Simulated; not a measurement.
AlN:
```
CELL_PARAMETERS angstrom
      0.00000     2.01522     2.01522
      2.01522     0.00000     2.01522
      2.01522     2.01522     0.00000
ATOMIC_POSITIONS crystal
  Al 0.50000 0.50000 0.50000
  N  0.00000 0.00000 0.00000
```

Relaxed with HSE06 in a plane-wave PAW code. Indices refer to the conventional cell of Fm-3m, a = 4.030 Å, b = 4.030 Å, c = 4.030 Å, α = 90.00°, β = 90.00°, γ = 90.00°.

Question: Simulate the powder diffraction pattern (Co Kα, λ = 1.79026 Å; lines above 1 %) up to 2θ = 90°.

Answer: Simulated powder pattern, Co Kα, λ = 1.79026 Å (kinematic, ideal powder, no thermal factors, no anomalous dispersion; the 30 strongest lines at most, above 1 %, up to 2θ = 90°):

```csv
2θ (°),d (Å),I/Imax (%),hkl
45.25,2.327,26,(111)
52.74,2.015,100,(200)
77.83,1.425,58,(220)
```

This is a known high-pressure phase of the composition, computed here at zero pressure and temperature. The cell was relaxed with HSE06 under the symmetry of its start; its stability against distortions is not shown here. The volume moved by -34 % from the start of the relaxation.

Potentials: the later of the program's two PAW sets.
